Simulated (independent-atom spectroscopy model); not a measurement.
## Zr₆Al₂Co: calculated X-ray and electron spectroscopy data

Density 6.052 g/cm³ (from a DFT-relaxed cell); formula mass 660 g/mol; mass fractions Zr 82.9 %, Al 8.2 %, Co 8.9 %.

**X-ray optical constants.** Computed refractive index n = 1 − δ + iβ (Henke tables, independent atoms, no near-edge structure). The attenuation length counts photoabsorption alone, and no critical angle is given where β exceeds 0.3 δ.

| hν (eV) | δ | β | attenuation length (μm) | critical angle (°) |
| --- | --- | --- | --- | --- |
| 205 | 3.757e-03 | 5.367e-03 | 0.0897 | – |
| 392.4 | 3.633e-03 | 3.412e-03 | 0.0737 | – |
| 676.8 | 1.841e-03 | 8.029e-04 | 0.182 | – |
| 879 | 1.174e-03 | 4.187e-04 | 0.268 | – |
| 1740 | 3.021e-04 | 4.935e-05 | 1.15 | 1.41 |
| 4510.8 | 5.485e-05 | 7.358e-06 | 2.97 | 0.600 |
| 5120 | 4.265e-05 | 4.617e-06 | 4.17 | 0.529 |
| 5330 | 3.935e-05 | 3.980e-06 | 4.65 | 0.508 |
| 9251.7 | 1.291e-05 | 6.214e-07 | 17.2 | 0.291 |
| 22162.9 | 2.250e-06 | 1.306e-07 | 34.1 | 0.122 |

The total electron density is 1.62 per Å³.

**X-ray fluorescence.** Simulated primary fluorescence of a thick homogeneous sample (Sherman equation, xraylib cascade cross sections); no secondary enhancement or detector response. Only a fixed set of main lines is modelled (Kα, Kβ; from Sc Lℓ, Lη, Lα, Lβ1-4,6,15, Lγ1-3; from Gd Mα and Mβ, which are rough), and Siegbahn partners within 80 eV are merged at their weighted mean. Lines under 1 keV or 0.3 % are left out.

Conditions: 59.54 keV photons, incidence 60°, take-off 40° from the surface.

| energy (keV) | assignment | relative intensity | depth (μm) |
| --- | --- | --- | --- |
| 6.925 | Co Kα1,2 | 0.42 | 5.9 |
| 15.691 | Zr Kα2 | 51.6 | 41 |
| 15.775 | Zr Kα1 | 100.0 | 41 |
| 17.662 | Zr Kβ1,3 | 32.7 | 54 |
| 17.969 | Zr Kβ2 | 4.9 | 57 |

The depth is the 1/e sampling depth of each line in this geometry.

**Photoelectron survey.** Simulated without chemical shifts from Dirac-Slater cross sections, dipole angular factors and TPP-2M paths; analyser transmission is flat. The TPP-2M gap parameter is set to 0, which shortens the paths if the solid is an insulator. At this photon energy non-dipole terms are ignored and TPP-2M is extrapolated. Listed are full shells bound by more than 14 eV, with kinetic energy above 150 eV and area above 1 % of the strongest (a doublet is listed only if both partners pass the cuts on binding and kinetic energy, and then whole if its stronger partner passes 1 %); Auger lines and the 2s levels of N, O and F are left out, and shallow levels are bands in real solids.

Conditions: photon energy 5414.7 eV, 54.7° between source and analyser.

| binding energy (eV) | assignment | relative intensity |
| --- | --- | --- |
| 27.1 | Zr 4p3/2 | 2.8 |
| 28.5 | Zr 4p1/2 | 1.5 |
| 50.6 | Zr 4s | 2.8 |
| 178.8 | Zr 3d5/2 | 4.1 |
| 181.1 | Zr 3d3/2 | 2.9 |
| 329.8 | Zr 3p3/2 | 20.1 |
| 343.5 | Zr 3p1/2 | 11.1 |
| 430.3 | Zr 3s | 16.1 |
| 778.1 | Co 2p3/2 | 3.5 |
| 793.2 | Co 2p1/2 | 1.9 |
| 925.1 | Co 2s | 4.9 |
| 1559.0 | Al 1s | 11.2 |
| 2223.0 | Zr 2p3/2 | 100.0 |
| 2307.0 | Zr 2p1/2 | 53.9 |
| 2532.0 | Zr 2s | 56.5 |

**Photon attenuation.** Computed as the mass-weighted sum of elemental attenuation coefficients from the Elam tables.

| hν (keV) | μ/ρ (cm²/g) | half-value layer (mm) | photo (%) | coherent (%) | incoherent (%) |
| --- | --- | --- | --- | --- | --- |
| 8.52 | 123.0 | 0.00931 | 98.1 | 1.8 | 0.1 |
| 15 | 26.60 | 0.0431 | 95.1 | 4.6 | 0.3 |
| 20 | 62.79 | 0.0182 | 98.5 | 1.3 | 0.2 |
| 40 | 9.842 | 0.116 | 95.7 | 3.1 | 1.2 |
| 59.54 | 3.312 | 0.346 | 91.5 | 4.7 | 3.8 |
| 100 | 0.8497 | 1.35 | 78.2 | 7.5 | 14.2 |
| 163 | 0.2935 | 3.90 | 53.3 | 9.0 | 37.7 |
| 356 | 0.1097 | 10.4 | 15.0 | 5.4 | 79.6 |
| 358 | 0.1092 | 10.5 | 14.8 | 5.4 | 79.7 |
| 511 | 0.08524 | 13.4 | 7.4 | 3.5 | 89.1 |
